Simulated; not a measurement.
VO2 (rutile, P4_2/mnm) at seven volumes, plane-wave PAW r²SCAN, shape and atoms relaxed at each. One row is withheld.

```tsv
V (Å³/atom)	P (GPa)
8.856	29.56
9.148	17.91
9.440	8.09
9.732	-0.01
10.024	?
10.316	-11.49
10.608	-15.62
```

Task: Fit the shown pressures and predict the withheld one.

Result: Third-order Birch–Murnaghan: P = (3/2)B₀(x^(7/2) − x^(5/2))[1 + (3/4)(B′ − 4)(x − 1)] with x = (V₀/V)^(2/3). Least squares on the six rows gives V₀ = 9.738 Å³/atom, B₀ = 236.1 GPa, B′ = 5.92. At V = 10.024, x = 0.9809 and P = -6.27 GPa. The run itself gave -6.46 GPa.

This is a known high-temperature phase of the composition, computed here at zero pressure and temperature. The r²SCAN relaxation kept the symmetry of its start; its stability against distortions is not shown here. The final state is ferromagnetic, chosen from 5 collinear starts compared on coarse meshes (ties went to the first, and starts can fall back to one state), not a proven ground state. Other orbital occupations within this spin state were not tried. No Hubbard U is applied.

Potentials: the earlier of the program's two PAW sets.
